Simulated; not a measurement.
TiCdO3 (space group R-3)

```xyz
10
Lattice="2.5907 1.4957 4.8699 -2.5907 1.4957 4.8699 0.0000 -2.9915 4.8699" Properties=species:S:1:pos:R:3 pbc="T T T"
Ti     0.0000     0.0000    12.4246
Ti     0.0000     0.0000     2.1851
Cd     0.0000     0.0000     9.3025
Cd     0.0000     0.0000     5.3073
O      0.9423     1.7457     6.2171
O     -0.9423    -1.7457     8.3926
O     -1.9830    -0.0568     6.2171
O      1.9830     0.0568     8.3926
O      1.0407    -1.6889     6.2171
O     -1.0407     1.6889     8.3926
```

A phonon eigenvector at Γ is frozen into this cell: atom i moves by Q times the vector below, so Q is the largest atomic displacement, in Å. The cell is held. It is one choice among 2 degenerate patterns.

| atom | x | y | z |
|---|---|---|---|
| Ti1 | -0.088 | 0.433 | 0.000 |
| Ti2 | -0.088 | 0.433 | 0.000 |
| Cd3 | 0.071 | 0.009 | 0.000 |
| Cd4 | 0.071 | 0.009 | 0.000 |
| O5 | -0.118 | -0.490 | 0.086 |
| O6 | -0.118 | -0.490 | 0.086 |
| O7 | -0.093 | -0.402 | 0.797 |
| O8 | -0.093 | -0.402 | 0.797 |
| O9 | -0.029 | -0.468 | -0.883 |
| O10 | -0.029 | -0.468 | -0.883 |

The numbers are results of LDA (plane waves to 420 eV, PAW, scalar-relativistic), not measurements. k mesh 8×8×8 (Γ-centred), Fermi-Dirac smearing 0.05 eV. Energies are smeared free energies. TiCdO3 is run without spin polarisation. TiCdO3 was relaxed with its symmetry unable to fall. ΔE is measured from the undisplaced structure.

| Q (Å) | ΔE (meV/cell) |
|---|---|
| -0.2800 | 1089 |
| -0.2333 | 736 |
| -0.1867 | 461 |
| -0.1400 | 255 |
| -0.0933 | withheld |
| -0.0467 | 28 |
| 0.0000 | 0 |
| 0.0467 | 28 |
| 0.0933 | withheld |
| 0.1400 | 255 |
| 0.1867 | 461 |
| 0.2333 | 736 |
| 0.2800 | 1089 |

Fit an even polynomial form (powers 2, 4) to the given rows and predict ΔE at Q = 0.0933.

Least squares on the 11 given rows: ΔE = (12700)·Q² + (15190)·Q⁴, in meV/cell with Q in Å; root-mean-square residual 0.2 meV/cell. At 0.0933 the fit gives 112 meV/cell; the calculation gives 112 meV/cell, the same to the digits shown. The quadratic term alone would give 111 meV/cell.

(For displaced atoms, the force is minus the slope of the energy, and its curvature is a force constant, which sets phonon frequencies.)
